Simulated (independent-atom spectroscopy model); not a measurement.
Ion backscattering of InMo₁₂PbS₁₆

Material: InMo₁₂PbS₁₆, density 5.765 g/cm³ (from a DFT-relaxed cell). Simulated ion backscattering from a thin film (Rutherford cross sections with L'Ecuyer screening, mean atomic weights, no energy loss or resonances); ideal resolution, and atoms about as light as the ion give no peak.

Input settings:

```yaml
task: "rbs"
elements: ["In", "Mo", "Pb", "S"]
counts: [1, 12, 1, 16]
density: 5.765   # g/cm^3
ion: "He"
ion_energy: 2.0   # MeV
scattering_angle: 170   # deg
```

Conditions: 2 MeV ⁴He ions, scattering angle 170°.

```tsv
energy (keV)	assignment	relative intensity	kinematic factor	cross section (b/sr)
1215	S	18.9	0.6076	0.326
1695	Mo	100.0	0.8473	2.30
1741	In	11.3	0.8707	3.12
1852	Pb	31.5	0.9262	8.68
```

**Question.** How do the shares of the listed intensity compare with the atomic fractions?

**Answer.** Mo: 61.8 % of the intensity, 40.0 % of the atoms; Pb: 19.5 % of the intensity, 3.3 % of the atoms; S: 11.7 % of the intensity, 53.3 % of the atoms; In: 7.0 % of the intensity, 3.3 % of the atoms. The Rutherford cross section grows roughly as Z².
